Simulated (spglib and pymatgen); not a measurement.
## Ag2O in Pn-3m

Space group Pn-3m, origin choice 1 (No. 224); a = b = c = 4.7540 Å, α = β = γ = 90.00°

| atom | site | symmetry | x | y | z |
|---|---|---|---|---|---|
| Ag | 4c | .-3m | 0.7500 | 0.7500 | 0.7500 |
| O | 2a | -43m | 0.0000 | 0.0000 | 0.0000 |

Problem. Describe the stacking of atomic layers parallel to (001) and the surface mesh of an ideal cut.

Solution. Surface mesh 4.754 Å × 4.754 Å, angle 90.0°, area 22.60 Å². The stacking repeats (up to a lateral shift) every 4.754 Å. Layers (atoms within 0.1 Å grouped), per mesh:

| layer | height (Å) | atoms | formal charge | gap to next (Å) |
|---|---|---|---|---|
| 1 | 0.00 | Ag2 | +2 | 1.19 |
| 2 | 1.19 | O | -2 | 1.19 |
| 3 | 2.38 | Ag2 | +2 | 1.19 |
| 4 | 3.57 | O | -2 | 1.19 |

With formal charges Ag +1, O -2: every repeat unit of whole layers carries a dipole, Tasker type III (polar); the ideal cut needs charge compensation.

Structure: Materials Project mp-353, relaxed with DFT. Analysis: spglib and pymatgen, 0.01 Å.
